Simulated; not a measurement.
ZrAl3 in space group I4/mmm (No. 139; Al on 4c, Al on 4d, Al on 4e, Zr on 4e) under volume change, the unnamed program at the PBEsol level (PAW), shape and atoms relaxed at each volume.

| V (Å³/atom) | E − E(relaxed) (meV/atom) | P (GPa) |
|---|---|---|
| 15.515 | 54.7 | 12.36 |
| 16.027 | 23.1 | 7.60 |
| 16.538 | 5.5 | 3.52 |
| 17.050 | 0.0 | 0.00 |
| 17.561 | 4.9 | -3.02 |
| 18.073 | 18.8 | -5.61 |
| 18.584 | 40.4 | -7.84 |

Task: What does a third-order Birch–Murnaghan fit give for V₀, B₀ and B′?

Result: V₀ = 17.05 Å³/atom, B₀ = 108 GPa, B′ = 4.0.

The workflow started from an entry of the Crystallography Open Database (COD). Its standing as an ambient phase is unchecked. Symmetry was held in the PBEsol relaxation; whether a distortion lowers the energy is not shown. No spin polarisation was allowed.

Potentials: the later of the program's two PAW sets.
